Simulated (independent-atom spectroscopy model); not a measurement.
# Electron backscattering and penetration of LiCd

Material: LiCd, density 5.355 g/cm³ (from a DFT-relaxed cell). Simulated by single-scattering Monte Carlo in a thick homogeneous target (6000 tracks per energy, so values carry statistical noise): Dirac partial-wave elastic cross sections of free atoms and continuous slowing down by the Joy-Luo formula, without straggling or secondary electrons. Tracks are followed down to 3 % of the beam energy or 100 eV, whichever is larger.

Beam tilt 70° from the normal.

```csv
beam (keV),backscatter coefficient,mean exit energy / beam energy,depth holding 99 % of tracks (nm),median deposition depth (nm),radius holding 90 % of exits (nm)
5,0.61,0.80,170,38,100
25,0.64,0.84,2200,570,1300
50,0.66,0.85,6900,1800,3900
```

Run: 1.6 s of CPU time on 1 thread of Intel(R) Xeon(R) Processor @ 2.60GHz (shared host), peak memory 0.87 GiB.
